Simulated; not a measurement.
B:
Space group Fd-3m, origin choice 1 (No. 227); a = 4.0315 Å, b = 4.0315 Å, c = 4.0315 Å, α = 90.00°, β = 90.00°, γ = 90.00°

| atom | site | symmetry | x | y | z |
|---|---|---|---|---|---|
| B | 8b | -43m | 0.5000 | 0.5000 | 0.5000 |
(The calculation used a cell of 2 atoms; values per cell refer to that cell.)

Relaxed with PBEsol.

Task: Decompose the optical modes at the zone centre into irreducible representations, and say which are infrared and Raman allowed.

Result: Point group m-3m: Γ_opt = T2g. Infrared: none. Raman: T2g.

Task: Assign frequencies (DFPT, DFT-PBEsol with PAW potentials).

Result: T2g 574 cm⁻¹.

The start of the workflow was typed in or built on a structure type; neither database checked (COD, Materials Project) lists it. It is not the phase usual at ambient conditions (space group No. 166). Symmetry was held in the PBEsol relaxation. At this level the phase is mechanically unstable. As this level gives no gap, phonon frequencies hold no LO–TO term and depend on the k-mesh and smearing (Fermi–Dirac, 0.1 eV here).

Potentials: the earlier of the program's two PAW sets. The files were generated under PBE; for other functionals the program regenerates the frozen cores, and for LDA and PBEsol the local potential too.
